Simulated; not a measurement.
# Sr4Nb3PO14: Sr-87 NMR of the central transition

Cell: a Materials Project structure (computed, not necessarily an observed phase), its atoms then relaxed with PBE in this cell.

```xyz
22
Lattice="4.0496 0.0000 0.0000 0.0434 5.7370 0.0000 2.0083 0.8820 13.3712" Properties=species:S:1:pos:R:3 pbc="T T T"
Sr    2.0354    0.8278    5.6105
Sr    4.0958    3.5875    7.9149
Sr    2.1777    2.7692    1.3716
Sr    4.0613    6.1682   12.2873
Nb    4.1404    3.5314    4.2434
Nb    2.1309    0.4735    9.0744
Nb    2.0034    3.1636   11.7133
P     0.2946    0.2849    1.7712
O     1.8471    5.8813    1.6057
O     4.0273    2.9722   11.9655
O     3.9373    4.6298    2.3957
O     1.9942    1.2946   10.9701
O     4.1143    5.0307    5.2418
O     2.0519    1.9989    8.0387
O     2.0553    5.0265    7.5974
O     4.0460    2.3068    5.6483
O     3.8634    0.6405    0.3146
O     2.0365    4.3959   13.1378
O     4.0328    1.5316    2.6887
O     2.0098    4.2405   10.2503
O     2.0147    3.2828    3.9415
O     4.0733    6.0185    9.2997
```

Atoms are numbered from 1 in the order listed; like atoms form one site, named after its first atom.

Level of theory: DFT, r2SCAN, plane waves and PAW, scalar-relativistic, 500 eV cutoff, Γ-centred 6×4×2 k-points, Fermi–Dirac smearing 0.02 eV.

Sr-87 has I = 9/2 and Q = 305.0 mb (Pyykkö 2018); at 21.1 T its Larmor frequency is ν₀ = 39.1 MHz. Only the quadrupole interaction is simulated: positions count from each site's isotropic chemical shift, and shift anisotropy, dipolar and J coupling are left out.

(1) What does the Sr-87 spectrum (static powder) show for each site?

Results:

(1) 

```
site                                                   first shell  C_Q (MHz)     η  P_Q (MHz)  δ_QIS (ppm)  breadth (kHz)
 Sr1                                            7 O at 2.50–2.97 Å       61.5  0.45       63.5        -3677            985
 Sr2                        9 O at 2.49–3.20 Å; also 1 O at 3.58 Å       77.0  0.62       81.8        -6099           1719
 Sr3  12 O at 2.59–3.35 Å; also 2 P at 3.14–3.32 Å, 1 Sr at 3.52 Å       12.3  0.59       13.0         -154           42.9
 Sr4                   4 O at 2.56–2.57 Å; also 6 O at 2.76–3.21 Å      -44.2  0.34       45.0        -1847            472
```

δ_QIS = −(ν_Q²/30ν₀²)[I(I+1) − 3/4](1 + η²/3) × 10⁶ ppm with ν_Q = 3|C_Q|/[2I(2I−1)]; it falls as 1/B₀² in ppm, and the breadth as 1/B₀ in kHz.

At this cell the principal stresses reach 5 GPa in size with r2SCAN, which can matter for small gradients. The largest force is 0.7 eV/Å, so the atoms aren't at the calculated equilibrium and relaxing them would move these values. Without spin–orbit coupling (the program notes it for Sr) the gradients can shift by some per cent, and by up to a factor of two, as the program warns.

The run took 5.2 min of wall time (7.9 min of CPU time) and 1.6 GiB at its peak, on 2 threads of Intel Xeon Processor @ 2.50GHz (Skylake/Cascade Lake) (x86_64; 62 cores open to the job, memory cap 5.0 GiB, no GPU), a shared host with a load of 0.9 a core.
